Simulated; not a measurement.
BeAlNO:
Space group P3m1 (No. 156); a = b = 2.9843 Å, c = 4.6520 Å, α = β = 90.00°, γ = 120.00°

| atom | site | symmetry | x | y | z |
|---|---|---|---|---|---|
| Al | 1b | 3m. | 0.3333 | 0.6667 | 0.5113 |
| Be | 1c | 3m. | 0.6667 | 0.3333 | 0.9917 |
| O | 1b | 3m. | 0.3333 | 0.6667 | 0.1131 |
| N | 1c | 3m. | 0.6667 | 0.3333 | 0.6340 |

Relaxed at zero pressure with plane-wave PAW PBEsol.

The volume is lowered by 9 % and shape and atoms relax at that volume. What pressure results, and how do the axes share the change?

21.7 GPa; a -3.0 %, b -3.0 %, c -3.3 %; the energy rises by 51 meV/atom.

The gap sampled on the k-mesh is 4.38 eV before. And after?

4.98 eV.

Give the new structure.


Space group P3m1 (No. 156); a = b = 2.8952 Å, c = 4.4980 Å, α = β = 90.00°, γ = 120.00°

```tsv
atom	site	symmetry	x	y	z
Al	1b	3m.	0.3333	0.6667	0.5106
Be	1c	3m.	0.6667	0.3333	0.9950
O	1b	3m.	0.3333	0.6667	0.1094
N	1c	3m.	0.6667	0.3333	0.6350
```

The phase is kept; no other phase was compared at this pressure.

The start of the workflow was typed in or built on a structure type; neither database checked (COD, Materials Project) lists it. Its standing as an ambient phase is unchecked. The PBEsol relaxation kept the symmetry of its start; whether a distortion lowers the energy is not shown.

Potentials: the earlier of the program's two PAW sets. The files were generated under PBE; for other functionals the program regenerates the frozen cores, and for LDA and PBEsol the local potential too.
